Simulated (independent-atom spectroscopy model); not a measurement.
## X-ray reflectivity of Al / Cr / Si

Simulated: specular X-ray reflectivity by Parratt recursion with Névot-Croce roughness and Henke factors; no beam divergence or background; θ is the grazing angle of incidence, not 2θ. Photon energy 8047.8 eV; layers from the top.

```tsv
layer	density (g/cm³)	thickness (nm)	roughness of its top (nm)
Al	2.34	42.8	0.77
Cr	6.71	29.3	0.89
Si	2.33	substrate	0.58
```

(θ (°), log₁₀ R): (0.060, 0.00), (0.070, -0.01), (0.080, -0.01), (0.090, -0.01), (0.100, -0.01), (0.110, -0.01), (0.120, -0.01), (0.130, -0.01), (0.140, -0.01), (0.150, -0.02), (0.160, -0.02), (0.170, -0.02), (0.180, -0.02), (0.190, -0.03), (0.200, -0.03), (0.210, -0.05), (0.220, -0.08), (0.230, -0.25), (0.240, -0.69), (0.250, -0.17), (0.260, -0.14), (0.270, -0.21), (0.280, -0.35), (0.290, -0.37), (0.300, -0.26), (0.310, -0.21), (0.320, -0.23), (0.330, -0.30), (0.340, -0.44), (0.350, -0.57), (0.360, -0.59), (0.370, -0.63), (0.380, -0.76), (0.390, -0.93), (0.400, -1.02), (0.410, -1.14), (0.420, -1.34), (0.430, -1.45), (0.440, -1.41), (0.450, -1.45), (0.460, -1.61), (0.470, -1.75), (0.480, -1.70), (0.490, -1.64), (0.500, -1.72), (0.510, -1.91), (0.520, -1.99), (0.530, -1.86), (0.540, -1.77), (0.550, -1.84), (0.560, -2.07), (0.570, -2.42), (0.580, -2.55), (0.590, -2.45), (0.600, -2.48), (0.610, -2.62), (0.620, -2.56), (0.630, -2.27), (0.640, -2.08), (0.650, -2.04)

The reflectivity stays below one half from 0.33° on. Away from its ends the grid shows 7 minima deeper than 0.02 in log₁₀ R, and log₁₀ R is -2.0 at 0.65°.
